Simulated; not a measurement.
NbAs (I4_1md), relaxed with r²SCAN (plane waves, PAW): a = 3.4572 Å, b = 3.4572 Å, c = 11.7644 Å, α = 90.00°, β = 90.00°, γ = 90.00°.

B₀ by P(V) fit (GPa): 169

Q: The same phase is relaxed and computed with LDA in the same code. What are the cell and these values now?

A: a = b = 3.417 Å, c = 11.531 Å, α = β = γ = 90.00°.

* **B₀ by P(V) fit (GPa)**: 183

All cells were relaxed under the symmetry of their starts (and spin orders); stability against distortions was not tested throughout. Rows with no word on spin ran without spin polarisation. Scalar-relativistic: spin–orbit coupling is off unless named, which matters more the heavier the elements.

Potentials: the earlier of the program's two PAW sets. The files were generated under PBE; for other functionals the program regenerates the frozen cores, and for LDA and PBEsol the local potential too.

The program is a plane-wave DFT code.
